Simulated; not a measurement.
HfO₂:
Space group P4₂/nmc, origin choice 1 (No. 137); a = 3.577 Å, b = 3.577 Å, c = 5.204 Å, α = 90.00°, β = 90.00°, γ = 90.00°

| atom | site | symmetry | x | y | z |
|---|---|---|---|---|---|
| Hf | 2a | -4m2 | 0.0000 | 0.0000 | 0.0000 |
| O | 4d | 2mm. | 0.0000 | 0.5000 | 0.1961 |

Relaxed at zero pressure with r²SCAN (plane waves, PAW).

Question: The volume is lowered by 3 % and shape and atoms relax at that volume. What pressure results, and how do the axes share the change?

Answer: 6.4 GPa; a -0.8 %, b -0.8 %, c -1.5 %; the energy rises by 6 meV/atom.

Question: The gap sampled on the k-mesh is 5.27 eV before. And after?

Answer: 5.22 eV.

Question: Give the new structure.

Answer: 
Space group P4₂/nmc, origin choice 1 (No. 137); a = 3.549 Å, b = 3.549 Å, c = 5.126 Å, α = 90.00°, β = 90.00°, γ = 90.00°

| atom | site | symmetry | x | y | z |
|---|---|---|---|---|---|
| Hf | 2a | -4m2 | 0.0000 | 0.0000 | 0.0000 |
| O | 4d | 2mm. | 0.0000 | 0.5000 | 0.2027 |

The phase is kept; no other phase was compared at this pressure.

Space group P4_2/nmc. This is a known high-temperature phase of the composition, computed here at zero pressure and temperature. The r²SCAN relaxation kept the symmetry of its start; whether a distortion lowers the energy is not shown. The run is not spin-polarised. Spin–orbit coupling is left out wherever it is not named.

Potentials: the earlier of the program's two PAW sets. The files were generated under PBE; for other functionals the program regenerates the frozen cores, and for LDA and PBEsol the local potential too.
